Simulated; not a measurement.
CaI2:
```xyz
3
Lattice="4.4898 0.0000 0.0000 -2.2449 3.8883 0.0000 0.0000 0.0000 7.0571" Properties=species:S:1:pos:R:3 pbc="T T T"
Ca     0.0000     0.0000     0.0000
I      0.0000     2.5922     1.7658
I      2.2449     1.2961     5.2913
```

Relaxed with r²SCAN+D4.

**Question.** Give charges and volumes of the independent atoms from Bader basins, r²SCAN+D4 in a plane-wave PAW code.

**Answer.** 

```csv
atom,Bader charge (e),Bader volume (Å³)
Ca1,+1.52,14.6
I2,-0.76,53.6
```

Space group P-3m1 (CdI2 type). The first step of the workflow began from a Materials Project structure, measured or hypothetical; the Crystallography Open Database files this formula in space group No. 164, but the cells were not matched. Whether it is the stable phase at ambient conditions was not checked. The cell was relaxed with r²SCAN+D4 under the symmetry of its start; whether a distortion lowers the energy is not shown. Scalar-relativistic: spin–orbit coupling is off unless named, which matters more the heavier the elements.

Potentials: the later of the program's two PAW sets.
